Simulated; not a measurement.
hypothetical YbSi2 (fluorite)

```
YbSi2
1.0
    0.00000     3.22867     3.22867
    3.22867     0.00000     3.22867
    3.22867     3.22867     0.00000
Yb Si
1 2
Direct
  0.00000   0.00000   0.00000
  0.25000   0.25000   0.25000
  0.75000   0.75000   0.75000
```

This relaxed cell (volume V₀) is scaled evenly in all directions, its shape held. Symmetry pins the atoms to their sites.

Calculation: PBE (plane waves to 420 eV, PAW, scalar-relativistic). k mesh 13×13×13 (Γ-centred), Fermi-Dirac smearing 0.05 eV. Energies are smeared free energies. Compression counts positive. The PAW data are the program's earlier set. YbSi2 is run without spin polarisation. YbSi2 was placed on the fluorite prototype; in this space group it isn't among the measured cells at hand, so it is a hypothetical phase, unless it forms under other conditions. YbSi2 was relaxed with its symmetry unable to fall. The filling of the f shell was not checked against other fillings, so treat energies with care. The zero of ΔE is the relaxed starting cell. The last digit holds for this mesh only.

```json
[
 {"V (Å³/atom)": "18.848", "ΔE (meV/atom)": "122.0"},
 {"V (Å³/atom)": "19.745", "ΔE (meV/atom)": "withheld"},
 {"V (Å³/atom)": "20.643", "ΔE (meV/atom)": "26.2"},
 {"V (Å³/atom)": "21.540", "ΔE (meV/atom)": "6.1"},
 {"V (Å³/atom)": "22.438", "ΔE (meV/atom)": "0.0"},
 {"V (Å³/atom)": "23.335", "ΔE (meV/atom)": "5.3"},
 {"V (Å³/atom)": "24.233", "ΔE (meV/atom)": "19.8"},
 {"V (Å³/atom)": "25.130", "ΔE (meV/atom)": "42.0"},
 {"V (Å³/atom)": "26.028", "ΔE (meV/atom)": "70.3"}
]
```

Fit a third-order Birch-Murnaghan form (E₀, V₀, B₀, B₀′ free) to the given rows and predict ΔE at V = 19.745.

Least squares on the 8 given rows: ΔE = E₀ + (9V₀B₀/16)·y²·[2 + (B₀′ − 4)y], y = (V₀/V)^(2/3) − 1, with V₀ = 22.440 Å³/atom, B₀ = 50.58 GPa (160.2 GPa = 1 eV/Å³; the term in eV is multiplied by 1000), B₀′ = 4.10, E₀ = 0.00 meV/atom; root-mean-square residual 0.03 meV/atom. At 19.745 the fit gives 63.5 meV/atom; the calculation gives 63.6 meV/atom, so the interpolation is off by -0.1 (-0.2 %). For the pressure the fit gives 8.4 GPa against the computed 8.4 GPa.

(A scan under strain: stresses follow from slopes of the energy per volume, elastic moduli from its curvatures.)
